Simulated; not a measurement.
Relaxed Sr(GaH)₂ (space group P-3m1):

```xyz
5
Lattice="4.3517 0.0000 0.0000 -2.1759 3.7687 0.0000 0.0000 0.0000 4.5747" Properties=species:S:1:pos:R:3 pbc="T T T"
Sr     0.0000     0.0000     0.0000
Ga     0.0000     2.5125     2.1297
Ga     2.1759     1.2562     2.4450
H      0.0000     2.5125     0.4361
H      2.1759     1.2562     4.1386
```

Calculation: PBEsol (plane waves to 420 eV, PAW, scalar-relativistic). k mesh 7×7×6 (Γ-centred), Fermi-Dirac smearing 0.05 eV. With partly filled bands, energies and forces of such displacements shift with the k mesh and the smearing. Sr(GaH)2 was relaxed with its symmetry unable to fall.

One atom of the cell was then moved (with its periodic images), all else fixed, and the forces (eV/Å) came out as:

```csv
atom,Fx,Fy,Fz
Sr1,3.949,3.505,-0.753
Ga2,-1.262,-0.612,0.135
Ga3,-0.027,-0.614,-0.068
H4,-2.707,-1.262,1.063
H5,0.048,-1.017,-0.378
```

Task: Which atom was moved, and by which vector (Å)?

Result: Sr1, by (-0.54, -0.54, 0.00), 0.77 Å in all.

(A displaced cell: forces are minus the slopes of the energy, force constants its curvatures, and phonons follow from these.)
